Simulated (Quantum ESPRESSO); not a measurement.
```
CELL_PARAMETERS angstrom
     -2.47729     2.47729     3.65567
      2.47729    -2.47729     3.65567
      2.47729     2.47729    -3.65567
ATOMIC_POSITIONS crystal
  Si 0.00000 0.00000 0.00000
  Si 0.75000 0.25000 0.50000
  O  0.37500 0.22179 0.34679
  O  0.77821 0.12500 0.15321
  O  0.87500 0.02821 0.65321
  O  0.97179 0.62500 0.84679
```
Geometry: a computed entry of the Materials Project; it was not checked against measured cells. It is SiO2 in I-42d; whether this form has been observed was not checked. Stability against distortions was not tested. Forces on the atoms reach 0.14 eV/Å at this level.

With PBE (a modified build of Quantum ESPRESSO; gradients by PAW reconstruction on its ground state; JTH PAW datasets, 22.5 Ha):

| quantity | PBE |
|---|---|
| Vzz O (a.u.) | 0.925 |

Cores are frozen. Against all-electron runs on small test molecules, this scheme's |Vzz| missed by −2 to +6 % on O. Static lattice: thermal averaging is not included.

Q: What does the LDA, on its own JTH datasets and the same geometry, give?

A: 
| quantity | LDA | LDA − PBE |
|---|---|---|
| Vzz O (a.u.) | 0.898 | -0.027 |
